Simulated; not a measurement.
# Notes on Th

```
CELL_PARAMETERS angstrom
2.12539 3.68128 0.00000
-2.12539 3.68128 0.00000
0.00000 0.00000 6.99633
ATOMIC_POSITIONS crystal
Th 0.33330 0.33340 0.25000
Th 0.66660 0.66670 0.75000
```

The numbers come from plane-wave PAW DFT: r2SCAN, no spin polarisation, 500 eV, 7×7×4 Γ-centred k points, methfessel-paxton occupations (width 0.0374 eV). Nothing was relaxed.

Question: Metal or insulator?

Answer: It is a metal, with about 4.9 states/eV a cell as the mean within 0.25 eV of the Fermi level, mostly Th d (63 %) and Th f (28 %).

Question: What do density and ELF say about some of the short contacts?

Answer: Th–Th at 4.25 Å: least valence density 0.08 e/Å³ and ELF 0.25 there. Both are smooth PAW fields, read partly inside the augmentation spheres.

Question: Is the cell too large or too small?

Answer: The pressure is -12.3 GPa (compression positive), so with the atoms held at these fractions the cell would first shrink. The principal stresses -13.4, -11.8, -11.8 GPa differ, so its shape would change too.

Origin: a known structure type with other elements, at an estimated volume, so it need not be a known compound. Caveats: many states at the Fermi level without spin polarisation, so a magnetic state may lie lower.

Cost: the run behind this (2 atoms in its input) took 19 s (wall time) on one thread (processor not recorded). The program was a development build.
